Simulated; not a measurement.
Input file for the program:

Input:
```yaml
crystal:
  lattice:
    - [4.6941927726, 0.0, 0.0]
    - [0.0, 4.6941927726, 0.0]
    - [0.0, 0.0, 4.6941927726]
  atoms:
    - { symbol: Lu, position: [0.0, 0.0, 0.0] }
    - { symbol: Tl, position: [0.0, 0.5, 0.5] }
    - { symbol: Tl, position: [0.5, 0.0, 0.5] }
    - { symbol: Tl, position: [0.5, 0.5, 0.0] }
kpoints:
  mp_grid: { grid: [9, 9, 9] }
  band_path:
    path:
      - [[0.0, 0.0, 0.0], [0.0, 0.5, 0.0], [0.5, 0.5, 0.0], [0.0, 0.0, 0.0], [0.5, 0.5, 0.5], [0.0, 0.5, 0.0]]  # Γ-X-M-Γ-R-X
      - [[0.5, 0.5, 0.5], [0.5, 0.5, 0.0]]  # R-M
    npoints: 18
hamiltonian:
  xc: r2scan
  pseudopotentials: { kind: paw }
scf:
  n_extra_bands: 8
  convergence: { dr2_threshold: 0.0000000001 }
  occupations: { method: gaussian, width: 0.1 }
checkpoint: { write: metal.run }
output:
  forces: true
  stress: true
  eigenvalues: true
  cutoff_correction: 700 eV
  dos:
    e_range: [-15.0, 12.0]
    de: 0.05
    nscf_kmesh: { grid: [13, 13, 13] }
    projected: { site_lists: { cell: [Lu, Tl] } }
```

Output (shortened):

```
Lu: projections on atomic orbitals take those of the free atom [Kr 4d10] 4f14 5s2 5p6 5d1 6s2, of charge +0.00 (hamiltonian.pseudopotentials.projection_atoms) …
Pseudopotential: Lu, paw, valence charge 25
Pseudopotential: Tl, paw, valence charge 13
Functional definition: r2SCAN
Crystal: 4 atoms, lattice volume = 103.439 Å³
Basis set: ecut = 500 eV, 2601 PW (Γ), exchange–correlation on 144×144×144 points (64 copies of the dense FFT grid, shifted against one another)
Bands: 40, of which v1, the nominal top of the filled ones, is band 32 counted from 1 (31 counted from 0)
Symmetry: 48 space group operations
Space group: Pm-3m (ITA 221), of the structure as read, at distance tolerance 4.7e-5 Å
k-points: 35 of 729
SCF iter   1: F=—  HF=-49120.173683 eV  |F-HF|=—  |Δ(HF+E_count)|=         —  Δρ=1.01e-2  dr2=9.73e-2  dr2_τ=4.24e-2  ethr=1.77e-3  ⟨swp⟩=7.3  Hψ=5973  notcnv=0  defer=4
preconditioner: auto → Kerker (q_TF=auto, 2.518 Å⁻¹)
SCF iter   2: F=—  HF=-49120.162639 eV  |F-HF|=—  |Δ(HF+E_count)|=   1.10e-2  Δρ=5.25e-3  dr2=3.05e-2  dr2_τ=3.54e-3  ethr=1.52e-4  ⟨swp⟩=2.3  Hψ=3026  notcnv=0  defer=72
SCF iter   3: F=—  HF=-49120.153063 eV  |F-HF|=—  |Δ(HF+E_count)|=   9.58e-3  Δρ=3.07e-3  dr2=1.42e-2  dr2_τ=4.49e-4  ethr=4.76e-5  ⟨swp⟩=2.0  Hψ=2366  notcnv=0  defer=72
SCF iter   4: F=—  HF=-49120.151382 eV  |F-HF|=—  |Δ(HF+E_count)|=   1.68e-3  Δρ=1.55e-3  dr2=5.08e-3  dr2_τ=6.49e-5  ethr=2.23e-5  ⟨swp⟩=2.0  Hψ=2754  notcnv=0  defer=72
SCF iter   5: F=—  HF=-49120.151148 eV  |F-HF|=—  |Δ(HF+E_count)|=   2.35e-4  Δρ=4.07e-4  dr2=4.31e-4  dr2_τ=3.52e-6  ethr=7.94e-6  ⟨swp⟩=2.0  Hψ=2250  notcnv=0  defer=72
SCF iter   6: F=—  HF=-49120.151178 eV  |F-HF|=—  |Δ(HF+E_count)|=   3.06e-5  Δρ=1.19e-4  dr2=3.07e-5  dr2_τ=4.86e-7  ethr=6.73e-7  ⟨swp⟩=2.1  Hψ=1856  notcnv=0  defer=72
SCF iter   7: F=—  HF=-49120.151192 eV  |F-HF|=—  |Δ(HF+E_count)|=   1.38e-5  Δρ=2.92e-5  dr2=1.37e-6  dr2_τ=1.89e-7  ethr=4.79e-8  ⟨swp⟩=2.0  Hψ=2443  notcnv=0  defer=72
SCF iter   8: F=—  HF=-49120.151189 eV  |F-HF|=—  |Δ(HF+E_count)|=   2.60e-6  Δρ=1.65e-5  dr2=3.24e-7  dr2_τ=1.20e-8  ethr=2.14e-9  ⟨swp⟩=2.1  Hψ=2457  notcnv=0  defer=72
SCF iter  12: F=-49120.151190 eV  HF=-49120.151190 eV  |F-HF|=5.09e-11  |Δ(HF+E_count)|=  3.57e-10  Δρ=1.47e-7  dr2=2.39e-11  dr2_τ=1.58e-12  ethr=1.00e-12  ⟨swp⟩=10.5  Hψ=7642  notcnv=0
SCF 1 converged in 12 iterations: F = -49120.151190 eV  dr2 = 2.39e-11
NSCF: frozen V_eff on 110 k-points
NSCF: frozen V_eff on 84 k-points
SCF converged after 12 iterations
Free energy (F): -49120.151190 eV
Harris-Foulkes:  -49120.151190 eV  (|F-HF|=5.09e-11)
Internal energy: -49120.139370 eV  (E = F + TS)
E sigma→0 (E₀):  -49120.145280 eV
Entropy (-TS):   -0.011820 eV (-2.955 meV/atom)
Estimated correction to a cutoff of 700 eV: -0.002563 eV
Fermi energy:    12.932615 eV
--- Per-component energies (eV) ---
  E_band       = 41.821202
  E_kinetic    = 1425.738288
  E_local      = -9614.324912  (includes V_loc(G=0)·N_el)
  E_nonlocal   = 1520.599338
  E_hartree    = 3950.911881
  E_xc         = -869.018581
  E_vxc        = -761.870377  (∫ρ·V_xc dr)
  E_paw        = -37963.438904  (= ΣΔE_a)
  E_vpaw       = -482.567403  (= ΣTr[D̂ρ^β])
  E_aug_tail   = 0.000070  (compensation charges beyond the density's cutoff)
  E_vtau       = 52.422499  (kinetic-family band-sum trace: ∫τ·v_τ [+ j·A + Jᵃ·Aᵃ] dr)
  E_ewald      = -7574.403356
  E_core_change = 3.796806  (= ΣΔE_core)
  E_smearing   = -0.011820  (= −TS)
  E_closure    =  0.000000  (closes the sum)
  Σ components = -49120.151190   (vs F -49120.151190, Δ=0.00e0)
  [band-id]    e_kinetic+e_local+e_nonlocal+2·e_hartree+e_vxc+e_vpaw+e_augmentation_tail+e_vtau = 41.821264   (vs E_band 41.821202, Δ=6.16e-5)
--- Forces (eV/Å), atoms counted from 1 ---
  atom   1  Lu     0.00000000     0.00000000     0.00000000
  atom   2  Tl     0.00000000     0.00000000     0.00000000
  atom   3  Tl     0.00000000     0.00000000     0.00000000
  atom   4  Tl     0.00000000     0.00000000     0.00000000
  max |Σ_I F_I| component: 0.0 eV/Å
--- Stress (GPa, compression-positive) ---
       -0.000070       0.000000       0.000000
        0.000000      -0.000070       0.000000
        0.000000       0.000000      -0.000070
  P = ⅓ Tr σ = -0.0001 GPa (-0.001 kbar)
--- Band table (eV; the first three rows and the last of 35) ---
  k-point 0: bands = ["-45.8818", "-15.8930", "-15.8930", "-15.8930", "0.2895", "0.3200", "0.3200", "0.3200", "0.5704", "0.5704", "0.9218", "0.9218", "0.9218", "1.1153", "1.1153", "1.3734", "1.4337", "1.4337", "1.4337", "2.2553", "6.9883", "6.9883", "6.9883", …
  k-point 1: bands = ["-45.8818", "-15.8945", "-15.8931", "-15.8931", "0.3129", "0.3275", "0.3463", "0.3463", "0.5795", "0.5948", "0.9139", "0.9237", "0.9237", "1.0973", "1.1157", "1.3561", "1.3947", "1.3947", "1.4337", "2.3569", "6.9857", "6.9891", "6.9891", …
  k-point 2: bands = ["-45.8818", "-15.8982", "-15.8932", "-15.8932", "0.3476", "0.3780", "0.4232", "0.4232", "0.6033", "0.6627", "0.8928", "0.9273", "0.9273", "1.0433", "1.1161", "1.2873", "1.2873", "1.3067", "1.4338", "2.6630", "6.9563", "6.9795", "6.9906", …
  k-point 34: bands = ["-45.8815", "-15.9010", "-15.9007", "-15.9007", "0.4472", "0.4614", "0.4819", "0.4819", "0.6735", "0.6735", "0.6940", "0.9335", "0.9564", "0.9564", "1.0224", "1.0224", "1.3436", "1.3436", "1.3701", "6.4872", "6.8562", "6.8562", …
```

Cost: about 50 core-seconds (a rough figure) on shared cores.

The workflow started from a Materials Project entry (that database holds measured and hypothetical structures alike); the Crystallography Open Database files this formula in space group No. 221, but the cells were not matched. Its standing as an ambient phase is unchecked. The cell was relaxed with r²SCAN under the symmetry of its start; its stability against distortions is not shown here. Spin–orbit coupling is left out wherever it is not named.

Potentials: the later of the program's two PAW sets.

The program is a plane-wave DFT code.
